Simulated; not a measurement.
**YHg (Pm-3m), a vibration from a frozen displacement**

Method: DFT PBE, scalar-relativistic, plane waves, PAW. Cutoff 420 eV, Γ-centred 14×14×14 k-points, Gaussian smearing of 0.15 eV. Spin–orbit coupling is left out, which matters for the heavy elements here. No spin polarisation. Energies are free energies at this smearing, counted from the undisturbed cell; pressure is positive in compression.

Zero of the scan (as given, not relaxed at this level; it stands at 2.6 GPa, and it needn't be the usual structure):

```
Y Hg
1.0
     3.68200    0.00000    0.00000
     0.00000    3.68200    0.00000
     0.00000    0.00000    3.68200
Y Hg
1 1
Direct
  0.50000 0.50000 0.50000
  0.00000 0.00000 0.00000
```

Every Hg atom is moved by x along the Cartesian unit vector (-1.000, 0.000, 0.000); the cell and all other atoms stay fixed. The cell's volume is 49.92 Å³; the moved atoms weigh 200.592 u together and the others 88.906 u. Some rows repeat others by symmetry and weren't run.

| x (Å) | ΔE (meV/cell) | total force on the moved atoms along the move (eV/Å) | pressure (GPa) |
| --- | --- | --- | --- |
| -0.1000 | 12.12 | 0.2420 | 2.7828 |
| -0.0875 | 9.29 | 0.2119 | 2.7408 |
| -0.0750 | 6.82 | 0.1818 | 2.7042 |
| -0.0625 | 4.74 | 0.1516 | 2.6732 |
| -0.0500 | 3.03 | 0.1213 | 2.6478 |
| -0.0375 | 1.71 | 0.0910 | 2.6280 |
| -0.0250 | 0.76 | 0.0607 | 2.6138 |
| 0.0000 | 0.00 | 0.0000 | 2.6025 |
| 0.0250 | 0.76 | -0.0607 | 2.6138 |
| 0.0375 | 1.71 | -0.0910 | 2.6280 |
| 0.0500 | 3.03 | -0.1213 | 2.6478 |
| 0.0625 | 4.74 | -0.1516 | 2.6732 |
| 0.0750 | 6.82 | -0.1818 | 2.7042 |
| 0.0875 | 9.29 | -0.2119 | 2.7408 |
| 0.1000 | 12.12 | -0.2420 | 2.7828 |

What frequency belongs to this motion?

The force constant is k = −dF/dx = 2.428 eV/Å², from the parabola through x = -0.0250, 0 and 0.0250. In every cell the moved atoms swing against the rest, so the mass is μ = m₁m₂/(m₁ + m₂) = 61.603 u, and ν̃ = 521.5 cm⁻¹ × √(|k|/μ) = 104 cm⁻¹, at this cell's pressure of 2.6 GPa. To first order in x, and within 1 %, the force on every atom lies along the move and, within each of the two groups, in proportion to the atom's mass, so this is itself a mode at the zone centre of this cell.

How far does the harmonic law reach?

At x = -0.100 Å, kx²/2 = 12.14 meV against the computed 12.12 meV (-0.1 %): the well is still close to harmonic there.

In a metal these slopes depend on the k mesh and the smearing.

Cost: 8 of the runs behind this (PBE single point; inputs of 2 atoms) took 2.7 to 13 s of wall time each (median 9.9 s), on one thread (processor not recorded). Launch command: `dft run input.yaml --threads 1 --pin off --max-ram 1228MiB --backend cpu --events-out ev --progress --plain --runs-dir out`. The program was a development build.
